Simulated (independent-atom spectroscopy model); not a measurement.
Calculated: angle-resolved photoelectron peak ratio of a uniform film on a substrate, with effective attenuation lengths from TPP-2M inelastic mean free paths (nominal band gaps) corrected for elastic scattering by the single-scattering albedo, Dirac-Hartree-Slater cross sections, magic-angle geometry in the dipole approximation. Angles are from the surface normal. Film Ta (15.84 g/cm³) on GaAs (5.32 g/cm³), photon energy 5414.7 eV, peaks Ta 3d5/2 (film) and As 2p3/2 (substrate).

Attenuation lengths: 3.80 nm for the film peak in the film, 4.18 nm for the substrate peak in the film and 6.23 nm in the substrate.

Task: The model is R = R∞·[1 − exp(−d/(L_f cos θ))]/exp(−d/(L_s cos θ)), with L_f and L_s the lengths of the film and substrate peaks in the film, and R∞ = 4.533 the ratio of the two bulk signals. How thick is the film?

```
emission angle (°)  film/substrate ratio
                 0                  1.48
                10                  1.51
                20                  1.59
                30                  1.74
                40                  2.01
                45                  2.21
                50                  2.47
                55                  2.84
```

Result: d = 1.1 nm. At normal emission 1 − exp(−d/L_f) = 0.251 and exp(−d/L_s) = 0.769, which gives R ≈ 1.48.
